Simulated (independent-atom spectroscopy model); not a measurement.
# X-ray reflectivity of In₂O₃ / Bi₂Se₃ / B₄C / NbN / Si

Simulated: specular X-ray reflectivity by Parratt recursion with Névot-Croce roughness and Henke factors; no beam divergence or background; θ is the grazing angle of incidence, not 2θ. Photon energy 8047.8 eV; layers from the top.

```
 layer  density (g/cm³)  thickness (nm)  roughness of its top (nm)
 In₂O₃             6.48            55.8                       0.85
Bi₂Se₃             6.01            31.9                        0.4
   B₄C             2.23            13.1                       0.53
   NbN             7.34            11.3                       0.24
    Si             2.33       substrate                       0.55
```

(θ (°), log₁₀ R): (0.060, -0.01), (0.070, -0.02), (0.080, -0.02), (0.090, -0.02), (0.100, -0.02), (0.110, -0.02), (0.120, -0.03), (0.130, -0.03), (0.140, -0.03), (0.150, -0.04), (0.160, -0.04), (0.170, -0.04), (0.180, -0.04), (0.190, -0.05), (0.200, -0.05), (0.210, -0.06), (0.220, -0.06), (0.230, -0.07), (0.240, -0.07), (0.250, -0.08), (0.260, -0.08), (0.270, -0.09), (0.280, -0.10), (0.290, -0.11), (0.300, -0.13), (0.310, -0.14), (0.320, -0.17), (0.330, -0.21), (0.340, -0.28), (0.350, -0.40), (0.360, -0.55), (0.370, -0.66), (0.380, -0.85), (0.390, -0.87), (0.400, -0.98), (0.410, -1.12), (0.420, -1.13), (0.430, -1.42), (0.440, -1.15), (0.450, -1.32)

The reflectivity stays below one half from 0.35° on. Away from its ends the grid shows 1 minimum deeper than 0.02 in log₁₀ R, and log₁₀ R is -1.3 at 0.45°. Above the critical angle this step would barely resolve the fastest fringes.
